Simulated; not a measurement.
Total density of states per atom from plane-wave PAW PBEsol, in 0.25 eV bins, energy from the Fermi level:

```csv
E (eV),states/eV/atom
-7.85,0.15
-7.60,0.16
-7.35,0.16
-7.10,0.18
-6.85,0.22
-6.60,0.26
-6.35,0.37
-6.10,0.48
-5.85,0.45
-5.60,0.37
-5.35,0.43
-5.10,0.22
-4.85,0.12
-4.60,0.24
-4.35,0.46
-4.10,0.83
-3.85,0.78
-3.60,0.96
-3.35,0.73
-3.10,1.60
-2.85,1.37
-2.60,0.84
-2.35,0.85
-2.10,1.03
-1.85,1.24
-1.60,1.13
-1.35,1.50
-1.10,1.41
-0.85,0.67
-0.60,0.23
-0.35,1.03
-0.10,0.93
0.15,0.64
0.40,0.44
0.65,0.30
0.90,0.29
1.15,0.39
1.40,0.41
1.65,0.37
1.90,0.35
2.15,0.38
2.40,0.33
2.65,0.27
2.90,0.25
3.15,0.23
3.40,0.23
3.65,0.23
3.90,0.31
4.15,0.50
4.40,0.43
4.65,0.46
```

Which of these materials gives this?
A. AlNi, Cmcm (Al on 4c, Ni on 4c)
B. AlP, P6_422 (Al on 3c, P on 3d)
C. AlRu, Cmcm (Al on 4c, Ru on 4c)
D. Ru2C, P-3m1 (C on 1a, Ru on 2d)

C, AlRu, Cmcm (Al on 4c, Ru on 4c). Within 0.5 eV of the Fermi level: Ru 4d 89 %, Al 3p 7 %. Projections are on Löwdin-orthogonalised atomic valence shells; empty p or d shells of many metals are not among them.

The start of the workflow was typed in or built on a structure type; neither database checked (COD, Materials Project) lists it. COD files the formula under space group No. 221. Whether it is the stable phase at ambient conditions was not checked. Symmetry was held in the PBEsol relaxation; whether a distortion lowers the energy is not shown. The run is not spin-polarised. Spin–orbit coupling is left out wherever it is not named.

Potentials: the earlier of the program's two PAW sets. The files were generated under PBE; for other functionals the program regenerates the frozen cores, and for LDA and PBEsol the local potential too.
